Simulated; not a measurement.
## AcOsSi3 (space group I4mm, from a cell of LaSi3Os)

Level of theory: DFT, PBE, scalar-relativistic, no spin polarisation; plane waves to 600 eV with PAW datasets, Γ-centred 10×10×10 mesh, 0.05 eV Gaussian smearing. The datasets are the program's generated set soft_2.

```
CELL_PARAMETERS angstrom
-2.18834 2.18834 5.04102
2.18834 -2.18834 5.04102
2.18834 2.18834 -5.04102
ATOMIC_POSITIONS crystal
Ac 0.00167 0.00167 0.00000
Os 0.65543 0.65543 0.00000
Si 0.41714 0.41714 0.00000
Si 0.25988 0.75988 0.50000
Si 0.75988 0.25988 0.50000
```

This is a trial structure made by placing the elements on a prototype's sites, so it needn't be the stable form.

Cell and atoms are those of this level's equilibrium.

The cell has space group I4mm (read at 0.01 Å). In it the stress is 0.02, 0.02, -0.03, 0.00, 0.00, 0.00 GPa and the largest force component 0.009 eV/Å. Each change below starts from this cell, without further relaxation. Stress is in GPa, positive in compression, in the order xx, yy, zz, yz, xz, xy; energies are counted from the cell above and are free energies with the smearing's entropy, which match forces and stress in a metal.

Question: What happens when atom 2 (Os) is moved by 0.12 Å along y?

Answer: The energy changes by 94.2 meV per cell, and the force on it along the shift is -1.591 eV/Å (−F/u = 13.26 eV/Å²). Stress: 0.10, 0.92, 0.36, 1.80, 0.00, 0.00.
```
atom  Fx (eV/Å)      Fy      Fz
 Ac1      0.000   0.249  -0.006
 Os2      0.000  -1.591  -0.147
 Si3      0.000   0.156  -0.011
 Si4      0.000   1.130   0.173
 Si5      0.000   0.057  -0.009
```

Question: What happens when atom 5 (Si) is moved by 0.05 Å along y?

Answer: The energy changes by 3.5 meV per cell, and the force on it along the shift is -0.139 eV/Å (−F/u = 2.77 eV/Å²). Stress: 0.01, 0.05, -0.02, -0.24, 0.00, 0.00.
```tsv
atom	Fx (eV/Å)	Fy	Fz
Ac1	0.000	0.031	-0.012
Os2	0.000	0.022	0.013
Si3	0.000	0.024	-0.001
Si4	0.000	0.062	0.001
Si5	0.000	-0.139	-0.001
```

Question: What stress follows from an engineering strain of -1 % in zz, atoms carried along?

Answer: 0.90, 0.90, 2.41, 0.00, 0.00, 0.00 GPa; the energy changes by 7.1 meV per cell.
```tsv
atom	Fx (eV/Å)	Fy	Fz
Ac1	0.000	0.000	0.057
Os2	0.000	0.000	0.050
Si3	0.000	0.000	-0.140
Si4	0.000	0.000	0.017
Si5	0.000	0.000	0.017
```
The change of the stress over the strain gives a clamped-atom stiffness of about 244 GPa for this component, a secant value that lies under the elastic constant in tension and over it in compression, by several per cent for each per cent of strain.
In a harmonic crystal the energy would rise by V(½Cε² − σ₀ε), with σ₀ the stress of the unstrained cell, = 7.2 meV, which matches.

Question: What stress follows from an engineering strain of -2 % in yz, atoms carried along?

Answer: 0.03, 0.10, 0.01, 1.60, 0.00, 0.00 GPa; the energy changes by 9.6 meV per cell.
```tsv
atom	Fx (eV/Å)	Fy	Fz
Ac1	0.000	0.032	-0.005
Os2	0.000	-0.173	0.004
Si3	0.000	-0.033	-0.008
Si4	0.000	0.117	0.005
Si5	0.000	0.057	0.003
```
The change of the stress over the strain gives a clamped-atom stiffness of about 80 GPa for this component.
In a harmonic crystal the energy would rise by V(½Cε² − σ₀ε), with σ₀ the stress of the unstrained cell, = 9.6 meV, which matches.

Spin–orbit coupling, which matters for such heavy elements, is left out. The cell is a metal with an odd number of electrons, and spin polarisation wasn't tried.

Timing: 5 timed runs behind this (PBE single point; inputs of 5 atoms) took 31 s to 4 min of wall time each (median 92 s), on 4 threads (processor not recorded). Launch command: `dft run input.yaml --threads 4 --pin off --max-ram 6144MiB --backend cpu --events-out ev --progress --plain --runs-dir out`. The program was a development build.
